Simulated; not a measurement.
Input and command of a plane-wave DFT calculation:

```yaml
crystal:
  lattice:
    - [4.3294178799, 0.0, 0.0]
    - [-2.16470894, 3.7493858676, 0.0]
    - [0.0, 0.0, 3.037774672]
  atoms:
    - { symbol: Al, position: [0.0, 0.0, 0.0] }
    - { symbol: Hg, position: [0.3333333333, 0.6666666667, 0.5] }
    - { symbol: Hg, position: [0.6666666667, 0.3333333333, 0.5] }
basis:
  ecutwfc: 420
kpoints:
  mp_grid: { grid: [6, 6, 6] }
hamiltonian:
  xc: pbesol
scf:
  occupations: { method: gaussian, width: 0.1 }
output:
  forces: true
  stress: true
  eigenvalues: true
relax:
  adjacent_minimum: "off"
  f_tol: 0.05
  max_steps: 60
  cell: { stress_tol: 0.5 }
```

```bash
dft run input.yaml --threads 1 --pin off --max-ram 2560MiB --backend cpu --events-out ev --progress --plain --runs-dir out
```

Processor: Arm Neoverse V1, 1 thread, on a host shared with other jobs.

Question: Estimate time, memory and problem size.

Answer: About 22 s on 1 thread of Arm Neoverse V1 (shared host), peak memory 0.34 GiB. It solves 26 bands at 28 k points (the mesh reduced by symmetry) with about 1241 plane waves (on the last cell), in 41 SCF iterations over 8 ionic steps.
